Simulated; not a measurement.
Clean, relaxed (100) surface of InRh, space group Pm-3m (No. 221) (top face towards +c; atoms held fixed, by place in the list: 1, 2, 3):

```
CELL_PARAMETERS angstrom
3.23703 0.00000 0.00000
0.00000 3.23703 0.00000
0.00000 0.00000 25.09258
ATOMIC_POSITIONS crystal
In 0.50000 0.50000 0.33875
Rh 0.00000 0.00000 0.40325
In 0.50000 0.50000 0.46775
Rh 0.00000 0.00000 0.53043
In 0.50000 0.50000 0.59796
Rh 0.00000 0.00000 0.65216
```

The calculation used DFT PBE, scalar-relativistic, plane waves, PAW. Settings: cutoff 420 eV, Γ-centred mesh 9×9×1 on the computed 6-atom cell, Gaussian smearing of 0.10 eV; no spin polarisation. A dipole correction removes the field between periodic images along c.

E_ads counts from the clean slab and the free adsorbate (spin-polarised where it has unpaired electrons); negative means bound. With the adsorbate the cell is lengthened along c to keep the vacuum.

Task: CO is put on the top face (one adsorbate per 10.5 Å²) at each of these sites and relaxed. Order them from strongest to weakest binding.
A. hollow (over In) at (0.50, 0.50)
B. top (Rh) at (0.00, 0.00)
C. bridge (Rh-Rh) at (0.00, 0.50)

Result: B (-1.92 eV), C (-1.74 eV), A (-0.66 eV).

Each end is the local minimum or symmetric point that its start leads to.

For at least one of the starts the bottom face's work function also shifts by over 0.1 eV: the slab is too thin to screen the adsorbate, so the work functions aren't converged with thickness.

Wall-clock times, where recorded: PBE cell relaxation (2 atoms), 29 s; PBE relaxation (5 runs, 2 to 8 atoms), 27 s to 4.1 min each. They ran on one thread of Arm Neoverse V2 or Intel Xeon Platinum 8488C (Sapphire Rapids), where recorded. This isn't a like-for-like benchmark. Some hosts were shared, and the program was a development build.
